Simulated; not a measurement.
## Computed properties of Mg₂BeN₂

Mg$_{2}$BeN$_{2}$:
```cif
data_BeMg2N2
_chemical_formula_sum 'Mg2 Be1 N2'
_space_group_name_H-M_alt 'P 1'
_space_group_IT_number 1
_cell_length_a 5.91031
_cell_length_b 5.91031
_cell_length_c 5.91031
_cell_angle_alpha 149.440
_cell_angle_beta 149.440
_cell_angle_gamma 43.764
loop_
_space_group_symop_operation_xyz
  'x, y, z'
loop_
_atom_site_label
_atom_site_type_symbol
_atom_site_fract_x
_atom_site_fract_y
_atom_site_fract_z
_atom_site_occupancy
Mg1 Mg 0.66462 0.66462 0.00000 1
Mg2 Mg 0.33538 0.33538 0.00000 1
Be1 Be 0.00000 0.00000 0.00000 1
N1 N 0.86097 0.86097 0.00000 1
N2 N 0.13903 0.13903 0.00000 1
```

Space group I4/mmm (No. 139); conventional cell a = b = 3.115 Å, c = 10.969 Å, α = β = γ = 90.00°.

Method: r²SCAN (plane waves, PAW). Structure relaxed to zero pressure with the same functional. Other levels are named where they apply.

### Cell and energy

- Volume per atom = 10.64 Å³
- Density = 2.67 g/cm³
- Formation energy from the elements (no fitted shifts) = -0.92 eV/atom

### Electronic structure

* **Band gap**: 1.49 eV (indirect)
* **Valence-band maximum**: on the M–S line, 44 % of the way from M
* **Conduction-band minimum**: at Γ
* **Smallest direct gap on the standard path**: 2.12 eV
* **Electron effective mass**: 0.20, 0.20, 0.30 mₑ (principal values)
* **Hole effective mass**: 0.41, 1.5, 21 mₑ (principal values)
* **HSE06 gap on the r²SCAN cell**: 1.99 eV

### Mechanics

- Bulk modulus (Birch–Murnaghan fit) = 125 GPa
- Pressure derivative B′ = 4.1

### Charges

Bader charges: Mg +1.70, Be +1.65, N -2.53 e

The start of the workflow was typed in or built on a structure type; neither database checked (COD, Materials Project) lists it. Its standing as an ambient phase is unchecked. The cell was relaxed with r²SCAN under the symmetry of its start; whether a distortion lowers the energy is not shown. The references are the lowest solids computed at this level, not always the standard phases (solids in place of the gases).

Potentials: the earlier of the program's two PAW sets. The files were generated under PBE; for other functionals the program regenerates the frozen cores, and for LDA and PBEsol the local potential too.
